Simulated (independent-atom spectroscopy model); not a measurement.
# X-ray reflectivity of HfN / Si₃N₄ / Al₂O₃ / MgO / Si

Calculated: specular X-ray reflectivity by Parratt recursion with Névot-Croce roughness and Henke factors; no beam divergence or background; θ is the grazing angle of incidence, not 2θ. Photon energy 6930.3 eV; layers from the top.

```tsv
layer	density (g/cm³)	thickness (nm)	roughness of its top (nm)
HfN	12.71	8.7	0.56
Si₃N₄	3.05	10.3	0.27
Al₂O₃	3.36	27.9	0.53
MgO	3.55	25.8	0.17
Si	2.33	substrate	0.49
```

```
θ (°)  log₁₀ R
 0.07    -0.01
 0.09    -0.01
 0.11    -0.02
 0.13    -0.02
 0.15    -0.02
 0.17    -0.03
 0.19    -0.03
 0.21    -0.04
 0.23    -0.04
 0.25    -0.04
 0.27    -0.05
 0.29    -0.06
 0.31    -0.07
 0.33    -0.08
 0.35    -0.10
 0.37    -0.11
 0.39    -0.12
 0.41    -0.14
 0.43    -0.17
 0.45    -0.18
 0.47    -0.22
 0.49    -0.26
 0.51    -0.29
 0.53    -0.36
 0.55    -0.42
 0.57    -0.47
 0.59    -0.58
 0.61    -0.70
 0.63    -0.76
 0.65    -0.92
 0.67    -1.10
 0.69    -1.23
 0.71    -1.47
 0.73    -1.81
 0.75    -1.96
 0.77    -2.33
 0.79    -2.95
 0.81    -2.48
 0.83    -2.44
 0.85    -2.26
 0.87    -2.02
 0.89    -2.00
 0.91    -1.99
 0.93    -1.85
 0.95    -1.84
 0.97    -1.93
 0.99    -1.92
 1.01    -1.88
 1.03    -1.96
 1.05    -2.04
```

The reflectivity stays below one half from 0.53° on. Away from its ends the grid shows 2 minima deeper than 0.02 in log₁₀ R, and log₁₀ R is -2.0 at 1.05°. Above the critical angle this step would barely resolve the fastest fringes.
